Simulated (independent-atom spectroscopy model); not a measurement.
Calculated thin-foil intensities (RBEB ionisation, xraylib yields and rates) for an ideal detector. Only a fixed set of main lines is modelled (Kα, Kβ; from Sc Lℓ, Lη, Lα, Lβ1-4,6,15, Lγ1-3; from Gd Mα and Mβ, which are rough), and Siegbahn partners within 80 eV are merged at their weighted mean. Lines under 0.5 % are left out. Conditions: 200 keV beam, spectrum up to 40 keV.

Task: Every element of the compound shows at least one peak. Which elements are present, and in what ratio?

```
energy (keV)  relative intensity
       0.678                 7.3
       0.693                 1.9
       0.776                83.1
       0.791                23.8
       0.866                 4.6
       1.645                87.5
       1.699                25.9
       6.925               100.0
       6.960                 2.2
       7.649                13.5
       7.893                48.2
       8.139                0.54
       8.905                 3.9
       9.023                0.52
       9.023                20.6
       9.163                 5.1
       9.346                 8.4
      10.516                 3.8
      10.866                 2.2
```

In this model the signal per atom, relative to the largest, is 0.571 for the peak at 6.925, 1.00 for the peak at 1.645.

Result: HfCo₂. Assignments: 0.678 Co Lℓ, 0.693 Co Lη, 0.776 Co Lα1,2, 0.791 Co Lβ1, 0.866 Co Lβ3,4, 1.645 Hf Mα1,2, 1.699 Hf Mβ, 6.925 Co Kα1,2, 6.960 Hf Lℓ, 7.649 Co Kβ1,3, 7.893 Hf Lα1,2, 8.139 Hf Lη, 8.905 Hf Lβ4, 9.023 Hf Lβ6, 9.023 Hf Lβ1, 9.163 Hf Lβ3, 9.346 Hf Lβ2,15, 10.516 Hf Lγ1, 10.866 Hf Lγ2,3. Intensity over signal per atom gives Co 100.0/0.571 ≈ 180, Hf 87.5/1.00 ≈ 88, in the ratio 2 : 1.
